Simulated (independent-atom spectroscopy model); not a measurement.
Simulated characterisation of K₂SnO₃

Density 3.879 g/cm³ (from a DFT-relaxed cell); formula mass 245 g/mol; mass fractions K 31.9 %, Sn 48.5 %, O 19.6 %.

**Photon attenuation.** Mixture-rule values, computed from tabulated elemental coefficients (Elam et al. 2002): photoabsorption, coherent and incoherent scattering.

| hν (keV) | μ/ρ (cm²/g) | half-value layer (mm) | photo (%) | coherent (%) | incoherent (%) |
| --- | --- | --- | --- | --- | --- |
| 2.62 | 579.4 | 0.00308 | 99.3 | 0.7 | 0.0 |
| 8.048 | 167.7 | 0.0107 | 98.8 | 1.2 | 0.0 |
| 30 | 21.14 | 0.0845 | 97.5 | 1.9 | 0.6 |
| 58.8 | 3.588 | 0.498 | 92.3 | 4.0 | 3.7 |
| 101 | 0.8961 | 1.99 | 79.7 | 6.2 | 14.1 |
| 122.1 | 0.5753 | 3.11 | 71.8 | 6.9 | 21.3 |
| 140.5 | 0.4251 | 4.20 | 64.8 | 7.2 | 28.0 |
| 356 | 0.1153 | 15.5 | 17.1 | 4.7 | 78.2 |
| 511 | 0.08877 | 20.1 | 8.7 | 3.0 | 88.3 |
| 661.7 | 0.07597 | 23.5 | 5.4 | 2.1 | 92.5 |

**X-ray optical constants.** Computed refractive index n = 1 − δ + iβ (Henke tables, independent atoms, no near-edge structure). The attenuation length counts photoabsorption alone, and no critical angle is given where β exceeds 0.3 δ.

```csv
hν (eV),δ,β,attenuation length (μm),critical angle (°)
56,6.464e-02,6.521e-02,0.0270,–
109,3.412e-02,1.574e-02,0.0575,–
183.3,1.046e-02,2.038e-03,0.264,8.29
268,3.919e-03,9.729e-04,0.378,5.07
1740,2.307e-04,3.627e-05,1.56,1.23
2390,1.210e-04,1.200e-05,3.44,0.891
2984.3,7.579e-05,5.413e-06,6.11,0.705
5414.7,2.474e-05,3.378e-06,5.39,0.403
8047.8,1.148e-05,7.949e-07,15.4,0.275
22162.9,1.489e-06,1.703e-08,261,0.0989
```

The total electron density is 1.07 per Å³.

**Core-loss edges.** Simulated for a thin specimen: atoms × partial cross section (first Born approximation, Dirac-Hartree-Slater continuum), single scattering, no white lines or giant resonances. Listed are K, p, d and f edges from 35 to 3200 eV; where a pair is split by more than 0.35 of the window only the lower edge is given, and overlap of windows is ignored.

Conditions: 200 keV beam, collection semi-angle 10 mrad, window 100 eV.

```
edge (eV)  assignment  relative intensity  cross section (b)
       84     Sn N2,3                53.4              19300
      295      K L2,3               100.0              18100
      485     Sn M4,5                27.1               9790
      532         O K                11.0               1320
      715       Sn M3                 1.8                641
```

**Photoelectron survey.** Simulated survey. Each area is atoms × Dirac-Hartree-Slater cross section × dipole angular factor (unpolarised light) × TPP-2M mean free path, with flat transmission and tabulated elemental binding energies, so there are no chemical shifts. The TPP-2M gap parameter is set to 0, which shortens the paths if the solid is an insulator. At this photon energy non-dipole terms are ignored and TPP-2M is extrapolated. Listed are full shells bound by more than 14 eV, with kinetic energy above 150 eV and area above 1 % of the strongest (a doublet is listed only if both partners pass the cuts on binding and kinetic energy, and then whole if its stronger partner passes 1 %); Auger lines and the 2s levels of N, O and F are left out, and shallow levels are bands in real solids.

Conditions: photon energy 5414.7 eV, 45° between source and analyser.

```csv
binding energy (eV),assignment,relative intensity
23.9,Sn 4d5/2,2.2
24.9,Sn 4d3/2,1.6
34.8,K 3s,1.8
83.6,Sn 4p,10.9
137.1,Sn 4s,4.5
294.6,K 2p3/2,5.8
297.3,K 2p1/2,3.0
378.6,K 2s,14.4
484.9,Sn 3d5/2,15.7
493.2,Sn 3d3/2,11.2
532.0,O 1s,12.0
714.6,Sn 3p3/2,35.5
756.5,Sn 3p1/2,19.8
884.7,Sn 3s,18.9
3608.4,K 1s,95.1
3929.0,Sn 2p3/2,100.0
4156.0,Sn 2p1/2,49.5
4465.0,Sn 2s,24.5
```
